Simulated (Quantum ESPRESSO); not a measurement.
# Electric field gradients in CsGeBr3

```xyz
5
Lattice="3.9693 2.2917 3.3350 -3.9693 2.2917 3.3350 0.0000 -4.5833 3.3350" Properties=species:S:1:pos:R:3 pbc="T T T"
Cs     0.0000     0.0000     0.0130
Ge     0.0000     0.0000     4.7731
Br    -1.8926    -1.0927     3.4670
Br     1.8926    -1.0927     3.4670
Br     0.0000     2.1854     3.4670
```
The cell comes from the Materials Project (a computed structure). It is CsGeBr3 in R3m; whether this form has been observed was not checked. Stability against distortions was not tested. Forces on the atoms reach 0.20 eV/Å at this level.

Convention: |Vzz| is the largest principal value, η_Q = (Vxx − Vyy)/Vzz, |C_Q| = |eQVzz/h|. Cores are frozen. Against all-electron runs on small test molecules, this scheme's |Vzz| missed by −5 % on Br. Cs, Ge had no test against all-electron runs. Spin–orbit coupling is left out, a limit on Cs.

Quadrupole moments taken as inputs (sizes, barn, from the tables of PySCF and pymatgen): ¹³³Cs 0.00343, ⁷³Ge 0.196, ⁷⁹Br 0.313.

Task: What do the calculations give at each independent site (field gradients by the PAW reconstruction of the field gradient on a scalar-relativistic PBE ground state (a modified build of Quantum ESPRESSO, JTH datasets), 20 Ha, k-mesh 4×4×4 through Γ)?

Result: 
```tsv
site	site symmetry	Vzz (10²¹ V/m²)	η_Q	∣C_Q∣ (MHz)
Cs (atom 1)	3m	0.71	0.00	0.059 (¹³³Cs)
Ge (atom 2)	3m	-2.80	0.00	13.3 (⁷³Ge)
Br (atoms 3, 4, 5)	m	27.36	0.00	207 (⁷⁹Br)
```
